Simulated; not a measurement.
Formation energies at 0 K from PBEsol in a plane-wave PAW code, against the elements in the same set-up, with no fitted corrections:

```
phase                                       ΔH_f (eV/atom)
------------------------------------------  --------------
Ni7Ge4, Imm2 (Pearson symbol oI22)                  -0.343
NiGe, Pnma (Ni on 4c, Ge on 4c)                     -0.371
Ni3Ge, Cu3Au type                                   -0.343
NiGe2, Cmce (Ni on 8d, Ge on 8f, Ge on 8e)          -0.235
```

Q: Is NiGe2, Cmce (Ni on 8d, Ge on 8f, Ge on 8e) stable against these phases and the elements?

A: The lowest competing mixture is 0.67 NiGe + 0.33 Ge (fractions of atoms) at -0.247 eV/atom, so it lies 12 meV/atom above it and would decompose. The full set behind this holds at least three quarters of the ordered compounds of these elements in the selection from the Crystallography Open Database that was checked; others could change the result.

Standing as an ambient phase not checked: NiGe2, Cmce (Ni on 8d, Ge on 8f, Ge on 8e); Ni7Ge4, Imm2 (Pearson symbol oI22); Ni3Ge, Cu3Au type. All cells were relaxed under the symmetry of their starts (and spin orders); stability against distortions was not tested throughout. Rows with no word on spin ran without spin polarisation. Scalar-relativistic: spin–orbit coupling is off unless named, which matters more the heavier the elements.

Potentials: the later of the program's two PAW sets.

Formation energies count from the lowest solids of the elements computed at the same level, not from gases.
